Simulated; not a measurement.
## V2NTe2 as a free-standing sheet: computed properties

V2NTe2:
```xyz
5
Lattice="3.2513 0.0000 0.0000 -1.6257 2.8157 0.0000 0.0000 0.0000 38.0000" Properties=species:S:1:pos:R:3 pbc="T T F"
Te     0.0000     1.8772    16.1036
V      1.6257     0.9386    18.0927
N      0.0000     0.0000    19.0000
V      0.0000     1.8772    19.9073
Te     1.6257     0.9386    21.8964
```
Free-standing layer in the xy plane with vacuum along z and no interaction between images.

Method: r²SCAN+D4 (plane waves, PAW). Lattice and atoms are relaxed at this level; other levels are named.

**Structure**

* **In-plane lattice**: a = 3.251 Å
* **Distance between the outermost nuclei**: 5.79 Å

**Electronic structure**

- Electronic character: metallic
- Work function: 4.19 eV
- Gap with spin–orbit coupling: none

**Charges**

* **Bader charges**: Te -0.44, V +1.29, N -1.69 e

Space group P-3m1 (M2XT2 MXene (fcc sites)-type). The layer was typed in or built on a layer type; whether it exists free-standing was not checked. Symmetry was held in the r²SCAN+D4 relaxation; whether a distortion lowers the energy is not shown. The workflow began spin-polarised and lost its moments. Scalar-relativistic: spin–orbit coupling is off unless named, which matters more the heavier the elements.

Potentials: the later of the program's two PAW sets.
